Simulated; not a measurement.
Input and command of a plane-wave DFT calculation:

```yaml
crystal:
  lattice:
    - [3.4695161417, 0.0, 0.0]
    - [0.0, 3.4695161417, 0.0]
    - [0.0, 0.0, 3.4695161417]
  atoms:
    - { symbol: Nb, position: [0.0, 0.0, 0.0] }
    - { symbol: Pb, position: [0.5, 0.5, 0.5] }
basis:
  ecutwfc: 500
kpoints:
  mp_grid: { grid: [12, 12, 12] }
hamiltonian:
  xc: r2scan
scf:
  occupations: { method: gaussian, width: 0.1 }
output:
  forces: true
  stress: true
  eigenvalues: true
relax:
  adjacent_minimum: "off"
  f_tol: 0.01
  max_steps: 60
  cell: { stress_tol: 0.1 }
```

```bash
dft run input.yaml --threads 1 --pin off --max-ram 2560MiB --backend cpu --events-out ev --progress --plain --runs-dir out
```

Processor: Arm Neoverse V2, 1 thread, on a host shared with other jobs.

**Question.** How long does it run, and how much memory does it take?

**Answer.** About 31 s on 1 thread of Arm Neoverse V2, with other jobs on the host, peak memory 0.46 GiB. It solves 18 bands at 84 k points (the mesh reduced by symmetry) with about 1045 plane waves (on the last cell), in 22 SCF iterations over 4 ionic steps.
